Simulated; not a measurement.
A run. Input:

Input:
```yaml
crystal:
  lattice:
    - [4.9200938545, 0.0, 0.0]
    - [-2.4600469273, 4.260926267, 0.0]
    - [0.0, 0.0, 5.4160115676]
  atoms:
    - { symbol: Si, position: [0.0, 0.4688817249, 0.3333333333] }
    - { symbol: Si, position: [0.5311182751, 0.5311182751, 0.0] }
    - { symbol: Si, position: [0.4688817249, 0.0, 0.6666666667] }
    - { symbol: O, position: [0.1439407068, 0.73081761, 0.5488887755] }
    - { symbol: O, position: [0.26918239, 0.4131230968, 0.2155554421] }
    - { symbol: O, position: [0.5868769032, 0.8560592932, 0.8822221088] }
    - { symbol: O, position: [0.73081761, 0.1439407068, 0.4511112245] }
    - { symbol: O, position: [0.4131230968, 0.26918239, 0.7844445579] }
    - { symbol: O, position: [0.8560592932, 0.5868769032, 0.1177778912] }
kpoints:
  mp_grid: { grid: [7, 7, 5] }
  band_path:
    path:
      - [[0.0, 0.0, 0.0], [0.5, 0.0, 0.0], [0.3333333333, 0.3333333333, 0.0], [0.0, 0.0, 0.0], [0.0, 0.0, 0.5], [0.5, 0.0, 0.5], [0.3333333333, 0.3333333333, 0.5], [0.0, 0.0, 0.5]]  # Γ-M-K-Γ-A-L-H-A
      - [[0.5, 0.0, 0.5], [0.5, 0.0, 0.0]]  # L-M
      - [[0.3333333333, 0.3333333333, 0.5], [0.3333333333, 0.3333333333, 0.0]]  # H-K
      - [VBM, CBM]
    npoints: 12
hamiltonian:
  xc: r2scan
  pseudopotentials: { paw: { folder: ./paw }, kind: paw }
scf:
  n_extra_bands: 18
  convergence: { dr2_threshold: 0.0000000001 }
  occupations: { method: fixed }
checkpoint: { write: static.run }
output:
  forces: true
  stress: true
  eigenvalues: true
  cutoff_correction: 700 eV
  dos:
    e_range: [-15.0, 12.0]
    de: 0.05
    nscf_kmesh: { grid: [10, 10, 8] }
    projected: { site_lists: { cell: [O, Si] } }
```

Output (shortened):

```
Pseudopotential: Si, paw, valence charge 4
Pseudopotential: O, paw, valence charge 6
Functional definition: r2SCAN
Crystal: 9 atoms, lattice volume = 113.542 Å³
Basis set: ecut = 500 eV, 2869 PW (Γ), exchange–correlation on 144×144×160 points (64 copies of the dense FFT grid, shifted against one another)
Bands: 42, of which v1, the nominal top of the filled ones, is band 24 counted from 1 (23 counted from 0)
Symmetry: 6 space group operations
Space group: P3221 (ITA 154), of the structure as read, at distance tolerance 4.8e-5 Å
k-points: 32 of 245 (time reversal used)
SCF iter   1: F=—  HF=-5343.920850 eV  |F-HF|=—  |Δ(HF+E_count)|=         —  Δρ=1.31e-1  dr2=1.76e1  dr2_τ=2.05e0  ethr=3.10e-3  ⟨swp⟩=4.9  Hψ=5376  notcnv=0  defer=491
preconditioner: auto → Resta (q_TF=auto, 2.364 Å⁻¹)
SCF iter   2: F=—  HF=-5339.849100 eV  |F-HF|=—  |Δ(HF+E_count)|=    4.07e0  Δρ=4.45e-2  dr2=9.83e-1  dr2_τ=3.83e-1  ethr=3.10e-3  ⟨swp⟩=3.0  Hψ=2678  notcnv=0  defer=486
SCF iter   3: F=—  HF=-5340.237112 eV  |F-HF|=—  |Δ(HF+E_count)|=   3.88e-1  Δρ=2.17e-2  dr2=2.85e-1  dr2_τ=2.16e-2  ethr=2.05e-3  ⟨swp⟩=2.0  Hψ=1065  notcnv=0  defer=493
SCF iter   4: F=—  HF=-5340.299109 eV  |F-HF|=—  |Δ(HF+E_count)|=   6.20e-2  Δρ=1.69e-3  dr2=1.82e-3  dr2_τ=2.57e-4  ethr=5.93e-4  ⟨swp⟩=3.0  Hψ=1812  notcnv=0  defer=501
SCF iter   5: F=—  HF=-5340.300120 eV  |F-HF|=—  |Δ(HF+E_count)|=   1.01e-3  Δρ=2.31e-4  dr2=6.67e-5  dr2_τ=8.42e-6  ethr=3.79e-6  ⟨swp⟩=2.0  Hψ=1678  notcnv=0  defer=511
SCF iter   6: F=—  HF=-5340.300163 eV  |F-HF|=—  |Δ(HF+E_count)|=   4.32e-5  Δρ=6.60e-5  dr2=3.82e-6  dr2_τ=4.78e-7  ethr=1.39e-7  ⟨swp⟩=2.2  Hψ=1564  notcnv=0  defer=508
SCF iter   7: F=—  HF=-5340.300166 eV  |F-HF|=—  |Δ(HF+E_count)|=   2.18e-6  Δρ=9.18e-6  dr2=8.35e-8  dr2_τ=7.34e-9  ethr=7.97e-9  ⟨swp⟩=2.1  Hψ=1905  notcnv=0  defer=401
SCF iter   8: F=—  HF=-5340.300166 eV  |F-HF|=—  |Δ(HF+E_count)|=   3.18e-8  Δρ=1.47e-6  dr2=1.56e-9  dr2_τ=1.64e-10  ethr=1.74e-10  ⟨swp⟩=2.1  Hψ=1681  notcnv=0  defer=401
SCF iter   9: F=-5340.300166 eV  HF=-5340.300166 eV  |F-HF|=0.00e0  |Δ(HF+E_count)|=   1.01e-9  Δρ=1.50e-7  dr2=1.62e-11  dr2_τ=2.36e-12  ethr=1.00e-12  ⟨swp⟩=16.5  Hψ=10556  notcnv=0
SCF 1 converged in 9 iterations: F = -5340.300166 eV  dr2 = 1.62e-11
NSCF: frozen V_eff on 34 k-points
NSCF: frozen V_eff on 34 k-points
NSCF: frozen V_eff on 34 k-points
NSCF: frozen V_eff on 34 k-points
NSCF: frozen V_eff on 34 k-points
NSCF: frozen V_eff on 9 k-points
NSCF: frozen V_eff on 8 k-points
NSCF: frozen V_eff on 22 k-points
NSCF: frozen V_eff on 14 k-points
NSCF: frozen V_eff on 4 k-points
NSCF: frozen V_eff on 124 k-points
NSCF: frozen V_eff on 94 k-points
SCF converged after 9 iterations
Free energy (F): -5340.300166 eV
Harris-Foulkes:  -5340.300166 eV  (|F-HF|=0.00e0)
Internal energy: -5340.300166 eV  (E = F + TS)
E sigma→0 (E₀):  -5340.300166 eV
Estimated correction to a cutoff of 700 eV: -0.029325 eV
Fermi energy:    2.007302 eV
--- Per-component energies (eV) ---
  E_band       = -243.007946
  E_kinetic    = 1175.330533
  E_local      = -2931.458086  (includes V_loc(G=0)·N_el)
  E_nonlocal   = 373.919825
  E_hartree    = 1076.235410
  E_xc         = -590.263825
  E_vxc        = -777.987612  (∫ρ·V_xc dr)
  E_paw        = -2550.666288  (= ΣΔE_a)
  E_vpaw       = -283.952100  (= ΣTr[D̂ρ^β])
  E_aug_tail   = 0.001719  (compensation charges beyond the density's cutoff)
  E_vtau       = 48.667103  (kinetic-family band-sum trace: ∫τ·v_τ [+ j·A + Jᵃ·Aᵃ] dr)
  E_ewald      = -1892.978509
  E_core_change = -0.420946  (= ΣΔE_core)
  E_smearing   =  0.000000  (= −TS)
  E_closure    = 0.000000  (closes the sum)
  Σ components = -5340.300166   (vs F -5340.300166, Δ=0.00e0)
  [band-id]    e_kinetic+e_local+e_nonlocal+2·e_hartree+e_vxc+e_vpaw+e_augmentation_tail+e_vtau = -243.007796   (vs E_band -243.007946, Δ=1.49e-4)
--- Forces (eV/Å), atoms counted from 1 ---
  atom   1  Si    -0.00013400     0.00023209     0.00000000
  atom   2  Si    -0.00013400    -0.00023209     0.00000000
  atom   3  Si     0.00026800     0.00000000     0.00000000
  atom   4  O      0.00023477    -0.00027248    -0.00022763
  atom   5  O      0.00011859     0.00033956    -0.00022763
  atom   6  O     -0.00035336    -0.00006708    -0.00022763
  atom   7  O     -0.00035336     0.00006708     0.00022763
  atom   8  O      0.00023477     0.00027248     0.00022763
  atom   9  O      0.00011859    -0.00033956     0.00022763
  max |Σ_I F_I| component: 2.58e-17 eV/Å
--- Stress (GPa, compression-positive) ---
       -0.001407       0.000000       0.000000
        0.000000      -0.001407       0.000000
        0.000000       0.000000       0.000374
  P = ⅓ Tr σ = -0.0008 GPa (-0.008 kbar)
--- Band table (eV; the first three rows and the last of 32) ---
  k-point 0: bands = ["-18.3431", "-16.8434", "-16.8434", "-16.2213", "-16.1966", "-16.1966", "-6.2606", "-6.2606", "-3.4525", "-3.4131", "-3.2443", "-3.2443", "-0.9487", "-0.9487", "-0.7135", "-0.4500", "0.5369", "0.5369", "0.5644", "0.9956", "0.9956", …
  k-point 1: bands = ["-18.2653", "-17.2755", "-16.4795", "-16.2210", "-16.2086", "-16.1833", "-6.9196", "-5.4421", "-3.6096", "-3.4893", "-3.4516", "-2.9359", "-1.0337", "-0.7578", "-0.6583", "-0.3180", "0.3526", "0.4559", "0.5346", "0.6239", "0.9773", …
  k-point 2: bands = ["-18.0407", "-17.6957", "-16.2680", "-16.2197", "-16.2161", "-16.1743", "-7.2880", "-4.6290", "-3.9878", "-3.6094", "-3.5800", "-2.6926", "-0.8750", "-0.6575", "-0.6074", "-0.1063", "0.1051", "0.1637", "0.3070", "0.5093", "0.8208", …
  k-point 31: bands = ["-17.7670", "-17.3056", "-16.9724", "-16.3036", "-16.2604", "-16.2337", "-6.0769", "-5.3752", "-4.5514", "-3.2721", "-3.0254", "-2.9768", "-1.2608", "-0.9437", "-0.6760", "-0.0955", "0.0733", "0.1648", "0.8667", "0.9504", "1.1198", …
```

Cost: roughly 80 core-seconds on shared cores.

Space group P3_221. The cell was relaxed with r²SCAN under the symmetry of its start; phonons on a q-mesh show no instability.

Potentials: the earlier of the program's two PAW sets. The files were generated under PBE; for other functionals the program regenerates the frozen cores, and for LDA and PBEsol the local potential too.

The program is a plane-wave DFT code.
